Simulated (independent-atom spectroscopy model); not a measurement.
k-ratios are calculated against notional pure-element standards by Monte Carlo with 8000 tracks; absorption is included, secondary fluorescence is not, and H to Be give no line.

**Question.** At 20 keV and take-off angle 52.5° a compound of density 7.538 g/cm³ gives the k-ratios Yb Lα 0.432, Fe Kα 0.340, Si Kα 0.0960. It holds only these elements. What is its simplest formula?

**Answer.** The composition follows by iterating the matrix correction: YbFe₂Si₂, with mass fractions Yb 50.8 %, Fe 32.8 %, Si 16.5 %. The matrix corrections, mass fraction over k-ratio, are Yb 1.17, Fe 0.96, Si 1.72; the escaping fractions of the generated X-rays are Yb 0.94, Fe 0.95, Si 0.44.

Run: 0.81 s of CPU time on 1 thread of Intel(R) Xeon(R) Processor @ 2.60GHz (shared host), peak memory 0.87 GiB. The time includes the standards where they had not yet been cached.
